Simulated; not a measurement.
SiC₃:
```xyz
4
Lattice="2.7834 0.0000 0.0000 0.0000 2.7834 0.0000 0.0000 0.0000 4.0971" Properties=species:S:1:pos:R:3 pbc="T T T"
C      0.0000     0.0000     0.0000
C      0.0000     1.3917     3.2342
Si     1.3917     1.3917     2.0485
C      1.3917     0.0000     0.8629
```

Relaxed with PBEsol. Independent-particle spectrum: no excitons, no local fields, no scissors shift; 0.1 eV broadening; ε₁ of the summed bands alone.

### Question
Tabulate the dielectric function from plane-wave PAW PBEsol.

### Answer


```
E (eV)  ε₁ xx  ε₂ xx  ε₁ zz  ε₂ zz
------  -----  -----  -----  -----
0.0      7.31   0.00   7.42   0.00
0.4      7.33   0.00   7.44   0.00
0.8      7.39   0.00   7.50   0.00
1.2      7.49   0.00   7.61   0.00
1.6      7.65   0.00   7.77   0.00
2.0      7.87   0.03   8.00   0.02
2.4      8.14   0.09   8.29   0.08
2.8      8.46   0.16   8.62   0.16
3.2      8.86   0.26   9.03   0.24
3.6      9.39   0.38   9.59   0.34
4.0     10.08   0.59  10.31   0.46
4.4     11.25   0.99  11.40   0.64
4.8     12.15   1.44  13.19   1.01
5.2     14.72   3.44  17.09   3.21
5.6     15.11   8.12  15.30   9.91
6.0     11.43   8.91  13.71  12.60
6.4     11.93   9.87   9.75  11.95
6.8     10.08  16.10   9.01  14.14
7.2      3.58  12.18   5.17  15.07
7.6      4.96  10.65   3.19  13.62
8.0      5.26  12.61   0.20  14.18
8.4      1.61  13.06  -2.01  13.66
8.8      0.95  12.47  -2.07  10.31
9.2     -0.60  11.63  -2.42   9.64
9.6     -3.19  11.85  -3.02   8.70
10.0    -3.77   9.20  -3.07   7.08
10.4    -4.04   8.03  -2.58   6.43
10.8    -4.37   6.65  -2.79   6.39
11.2    -3.99   5.62  -2.80   6.35
11.6    -4.13   4.71  -3.73   5.46
12.0    -3.73   3.88  -4.07   4.74
```

With all bands, ε∞ without local fields is 7.43 (xx = yy), 7.57 (zz). DFPT, with local fields, gives 7.16 (xx = yy), 7.33 (zz).

Space group P-4m2. The start of the workflow was typed in or built on a structure type; neither database checked (COD, Materials Project) lists it. Its standing as an ambient phase is unchecked. The cell was relaxed with PBEsol under the symmetry of its start; its stability against distortions is not shown here. Its formation energy is positive at this level, so the cell may be metastable or incomplete.

Potentials: the earlier of the program's two PAW sets. The files were generated under PBE; for other functionals the program regenerates the frozen cores, and for LDA and PBEsol the local potential too.
